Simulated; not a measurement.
RbHoSe₂:
```
RbHoSe2
1.0
    2.08805     1.20554     7.82891
   -2.08805     1.20554     7.82891
    0.00000    -2.41107     7.82891
Se Ho Rb
2 1 1
Cartesian
  0.00000   0.00000   5.44378
  0.00000   0.00000  18.04294
  0.00000   0.00000  11.74336
  0.00000   0.00000   0.00000
```
Starting moments (μB, in the order of the atoms Se Se Ho Rb): 0.1 0.1 3.7 0.0.

Relaxed with PBEsol. Special points in fractions of this cell's reciprocal vectors: Γ (0.000, 0.000, 0.000); T (0.500, 0.500, 0.500); H2 (0.818, 0.182, 0.500); H0 (0.500, -0.182, 0.182); L (0.500, 0.000, 0.000); S0 (0.341, -0.341, 0.000); S2 (0.659, 0.000, 0.341); F (0.500, 0.000, 0.500).

Task: List the band energies nearest the valence-band maximum at these points for the unnamed program at the PBEsol level (PAW).

Result: In eV from the valence-band maximum; about four levels below and three above (degenerate sets whole), none deeper than 8.9 eV; points with the same levels are listed once.

```csv
k,below,above
Γ ↑,-1.73 -1.73 -0.32 0.00 0.00,2.67 3.21 3.27 3.27
T ↑,-1.68 -1.68 -1.25 -0.12 -0.12,3.25 3.34 3.34
H2 ↑,-2.24 -1.40 -1.37 -1.36,3.34 4.09 4.40
L ↑,-1.50 -1.48 -1.27 -0.92,2.39 3.91 4.74
S0 ↑,-2.27 -1.41 -1.40 -1.33,3.37 4.23 4.27
F ↑,-1.74 -1.60 -0.83 -0.79,1.90 4.32 4.91
Γ ↓,-0.56 -0.56 -0.49 -0.49 -0.44,0.60 0.71 0.82 0.82
T ↓,-0.61 -0.61 -0.50 -0.50 -0.44,0.46 0.60 0.76 0.76
H2 ↓,-1.33 -0.47 -0.44 -0.43,0.24 0.24 0.27
L ↓,-1.14 -0.52 -0.41 -0.35,0.23 0.30 0.38
S0 ↓,-1.32 -0.47 -0.44 -0.43,0.24 0.24 0.27
F ↓,-1.05 -0.52 -0.34 -0.33,0.23 0.35 0.40
```

Space group R-3m. The workflow started from an entry of the Crystallography Open Database (COD, 273 K). Whether it is the stable phase at ambient conditions was not checked. The cell was relaxed with PBEsol under the symmetry of its start; whether a distortion lowers the energy is not shown. The final state is ferromagnetic, the only order run, not a proven ground state. The cell computed holds one magnetic atom, so no antiferromagnetic order was within reach. Caveat: open 4f shells can settle in a state that is not the lowest. No Hubbard U is applied. Scalar-relativistic: spin–orbit coupling is off unless named, which matters more the heavier the elements.

Potentials: the later of the program's two PAW sets.
